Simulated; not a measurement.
LiBr, in the lowest of the structures calculated here: Fm-3m (No. 225), cF8, rock salt type; a = b = c = 5.4109 Å, α = β = γ = 90.00°; Br 4a (0.000, 0.000, 0.000); Li 4b (0.500, 0.500, 0.500). Level of theory: PBEsol (plane waves to 420 eV, PAW, scalar-relativistic). Element references, the lowest calculated here: Li (Fm-3m, not the ambient form), Br (Cmce).

Estimate the formation energy of this Fm-3m form of LiBr from the elements that PBEsol returns for this input.

-1.56 eV/atom.

Static energies, no anion corrections, no zero-point energy. Values are rounded to 0.01 eV/atom. The compounds carry no spin polarisation.
